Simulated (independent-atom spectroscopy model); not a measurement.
## X-ray reflectivity of AlN / In / MoS₂ / GaN / Si

Simulated: specular X-ray reflectivity by Parratt recursion with Névot-Croce roughness and Henke factors; no beam divergence or background; θ is the grazing angle of incidence, not 2θ. Photon energy 6930.3 eV; layers from the top.

```tsv
layer	density (g/cm³)	thickness (nm)	roughness of its top (nm)
AlN	3.15	20.5	0.25
In	6.76	2.63	0.7
MoS₂	4.61	2.7	0.39
GaN	5.58	3.03	0.69
Si	2.33	substrate	0.81
```

(θ (°), log₁₀ R): (0.090, 0.00), (0.130, -0.01), (0.170, -0.01), (0.210, -0.01), (0.250, -0.02), (0.290, -0.06), (0.330, -0.36), (0.370, -0.85), (0.410, -0.64), (0.450, -1.10), (0.490, -2.63), (0.530, -1.81), (0.570, -1.77), (0.610, -2.08), (0.650, -2.23), (0.690, -2.41), (0.730, -3.47), (0.770, -2.78), (0.810, -2.19), (0.850, -2.11), (0.890, -2.39), (0.930, -3.09), (0.970, -2.91), (1.010, -2.53), (1.050, -2.55), (1.090, -2.90), (1.130, -3.87), (1.170, -4.03), (1.210, -3.39), (1.250, -3.32), (1.290, -3.46), (1.330, -3.68), (1.370, -4.04), (1.410, -4.68), (1.450, -4.16), (1.490, -3.73), (1.530, -3.66), (1.570, -3.92), (1.610, -4.70), (1.650, -4.69), (1.690, -4.11), (1.730, -4.03), (1.770, -4.27), (1.810, -4.69), (1.850, -4.65), (1.890, -4.46), (1.930, -4.49), (1.970, -4.68), (2.010, -4.78), (2.050, -4.70)

The reflectivity stays below one half from 0.33° on. Away from its ends the grid shows 9 minima deeper than 0.02 in log₁₀ R, and log₁₀ R is -4.7 at 2.05°.
